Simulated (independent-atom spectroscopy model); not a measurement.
# X-ray reflectivity of Ni / WS₂ / MgO / Si

Calculated: specular X-ray reflectivity by Parratt recursion with Névot-Croce roughness and Henke factors; no beam divergence or background; θ is the grazing angle of incidence, not 2θ. Photon energy 8047.8 eV; layers from the top.

```csv
layer,density (g/cm³),thickness (nm),roughness of its top (nm)
Ni,8.75,2,0.67
WS₂,6.64,4.09,0.63
MgO,3.42,15.6,0.87
Si,2.33,substrate,0.54
```

```csv
θ (°),log₁₀ R
0.1,-0.01
0.15,-0.02
0.2,-0.02
0.25,-0.06
0.3,-0.27
0.35,-0.62
0.4,-0.69
0.45,-0.98
0.5,-1.31
0.55,-1.42
0.6,-1.63
0.65,-2.03
0.7,-2.28
0.75,-2.31
0.8,-2.51
0.85,-2.79
0.9,-2.73
0.95,-2.68
1,-2.83
1.05,-3.03
1.1,-3.04
1.15,-3.05
1.2,-3.25
1.25,-3.53
1.3,-3.63
1.35,-3.67
1.4,-3.89
1.45,-4.28
1.5,-4.35
1.55,-4.30
1.6,-4.51
1.65,-4.90
1.7,-4.86
1.75,-4.77
1.8,-4.98
1.85,-5.43
1.9,-5.46
1.95,-5.36
2,-5.60
2.05,-6.29
2.1,-6.26
2.15,-6.04
2.2,-6.35
2.25,-7.27
2.3,-6.62
2.35,-6.43
2.4,-6.78
2.45,-7.43
2.5,-6.87
2.55,-6.75
```

The reflectivity stays below one half from 0.35° on. Away from its ends the grid shows 7 minima deeper than 0.02 in log₁₀ R, and log₁₀ R is -6.7 at 2.55°.
